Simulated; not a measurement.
YN (rock salt, space group No. 225) under volume change, PBE (plane waves, PAW), scaled uniformly.

| V (Å³/atom) | E − E(relaxed) (meV/atom) | P (GPa) | gap on the k-mesh (eV) |
|---|---|---|---|
| 13.435 | 69.9 | 18.31 | 0.03 |
| 13.878 | 29.3 | 11.22 | 0.09 |
| 14.321 | 6.9 | 5.16 | 0.15 |
| 14.763 | 0.0 | -0.01 | 0.21 |
| 15.206 | 6.3 | -4.44 | 0.26 |
| 15.649 | 23.9 | -8.22 | 0.30 |
| 16.092 | 51.2 | -11.45 | 0.34 |

What does a third-order Birch–Murnaghan fit give for V₀, B₀ and B′?

V₀ = 14.76 Å³/atom, B₀ = 159 GPa, B′ = 4.2.

Space group Fm-3m (rock salt). Symmetry was held in the PBE relaxation. No spin polarisation was allowed. Spin–orbit coupling is left out wherever it is not named.

Potentials: the earlier of the program's two PAW sets.
